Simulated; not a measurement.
Polymorphs of InP, each relaxed with plane-wave PAW PBEsol:

A: CsCl type (Pm-3m)
a = b = c = 3.3872 Å, α = β = γ = 90.00°

| atom | site | symmetry | x | y | z |
|---|---|---|---|---|---|
| In | 1a | m-3m | 0.0000 | 0.0000 | 0.0000 |
| P | 1b | m-3m | 0.5000 | 0.5000 | 0.5000 |

B: zinc blende (F-43m)
a = 5.8782 Å, b = 5.8782 Å, c = 5.8782 Å, α = 90.00°, β = 90.00°, γ = 90.00°

```csv
atom,site,symmetry,x,y,z
P,4c,-43m,0.2500,0.2500,0.2500
In,4a,-43m,0.0000,0.0000,0.0000
```

C: P6_422
a = b = 4.121 Å, c = 9.248 Å, α = β = 90.00°, γ = 120.00°

```csv
atom,site,symmetry,x,y,z
In,3c,222,0.5000,0.0000,0.0000
P,3d,222,0.5000,0.0000,0.5000
```

**Question.** Put the candidates in order of energy per atom at 0 K, lowest first, for PBEsol.

**Answer.** B (+0 meV/atom), C (+143 meV/atom), A (+522 meV/atom)

**Question.** Give each one's gap.

**Answer.** A no gap; B 0.57 eV; C no gap.

Constructed cells (a structure type filled with these elements, in neither database checked): A. Typed or built starts, not in the databases checked: C. Not the usual ambient phase: A; C. All cells were relaxed under the symmetry of their starts (and spin orders); stability against distortions was not tested throughout. Spin–orbit coupling is left out wherever it is not named.

Energies hold the estimated change up to a 700 eV cutoff; steps of a few meV lie near the error of the meshes.

Potentials: the later of the program's two PAW sets.
